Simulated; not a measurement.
With DFT-PBEsol with PAW potentials, Ce in the fcc (Cu type) structure (Fm-3m) relaxes to a = 4.576 Å. Ce has 12 nearest neighbours from 3.24 Å (cuboctahedral).

Electronic character: metallic (no gap). The magnetic state found is non-magnetic (starting moments vanished).

Its a lies far below the tabulated measurement of 5.16 Å, which belongs to γ-cerium with its local 4f moments. The non-magnetic state found here is closer in kind to the denser α-cerium.

Symmetry was held in the PBEsol relaxation. The workflow began spin-polarised and lost its moments. The volume lies over 15 % below that of the usual cell of this phase: another minimum, or an error of the functional. The 4f shell is in the valence. No Hubbard U is applied. Scalar-relativistic: spin–orbit coupling is off unless named, which matters more the heavier the elements.

Potentials: the earlier of the program's two PAW sets. The files were generated under PBE; for other functionals the program regenerates the frozen cores, and for LDA and PBEsol the local potential too.
